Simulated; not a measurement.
ZnS (zinc blende, F-43m) at seven volumes, DFT-LDA with PAW potentials, scaled uniformly. One row is withheld.

```
V (Å³/atom)  P (GPa)  gap on the k-mesh (eV)
-----------  -------  ----------------------
16.903         10.06                    2.56
17.461          6.14                    2.41
18.018          2.82                    2.26
18.575          0.00                    2.13
19.132         -2.40                    1.99
19.690             ?                       ?
20.247         -6.15                    1.74
```

Q: Fit the shown pressures and predict the withheld one.

A: P = (3/2)B₀(x^(7/2) − x^(5/2))[1 + (3/4)(B′ − 4)(x − 1)] with x = (V₀/V)^(2/3). Least squares on the six rows gives V₀ = 18.575 Å³/atom, B₀ = 86.4 GPa, B′ = 4.45. At V = 19.690, x = 0.9619 and P = -4.42 GPa. The run itself gave -4.43 GPa.

Q: Do the same for the gap.

A: A parabola in y = ln(V/V₀) gives E_g = 2.13 + (-4.5)y + (1)y² eV; at y = 0.0583 that is 1.87 eV. The run gave 1.87 eV.

The cell was relaxed with LDA under the symmetry of its start; phonons on a q-mesh show no instability.

Potentials: the later of the program's two PAW sets.
